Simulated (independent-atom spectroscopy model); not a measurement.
# La₂Pt₂O₇: electron backscattering and penetration

Material: La₂Pt₂O₇, density 8.841 g/cm³ (from a DFT-relaxed cell). Monte Carlo simulation with 6000 electron tracks, free-atom Dirac elastic cross sections and the Joy-Luo stopping power; no straggling, secondaries or channelling.

Beam tilt 60° from the normal.

```
beam (keV)  backscatter coefficient  mean exit energy / beam energy  depth holding 99 % of tracks (nm)  median deposition depth (nm)  radius holding 90 % of exits (nm)
         2                     0.52                            0.73                                 32                           7.0                                 19
         3                     0.54                            0.75                                 57                            12                                 34
        25                     0.59                            0.82                               1400                           370                                800
```

Run: 0.69 s of CPU time on 1 thread of Intel(R) Xeon(R) Processor @ 2.60GHz (shared host), peak memory 0.87 GiB.
